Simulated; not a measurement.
ZrN (rock salt, Fm-3m) at seven volumes, plane-wave PAW r²SCAN, scaled uniformly. One row is withheld.

```tsv
V (Å³/atom)	P (GPa)
10.971	30.24
11.333	18.52
11.695	8.53
12.056	-0.01
12.418	-7.29
12.780	-13.51
13.142	?
```

Question: Fit the shown pressures and predict the withheld one.

Answer: P = (3/2)B₀(x^(7/2) − x^(5/2))[1 + (3/4)(B′ − 4)(x − 1)] with x = (V₀/V)^(2/3). Least squares on the six rows gives V₀ = 12.056 Å³/atom, B₀ = 262 GPa, B′ = 4.24. At V = 13.142, x = 0.9441 and P = -18.83 GPa. The run itself gave -18.82 GPa.

The cell was relaxed with r²SCAN under the symmetry of its start; of distortions, only those at the zone centre were tested. The run is not spin-polarised.

Potentials: the later of the program's two PAW sets.
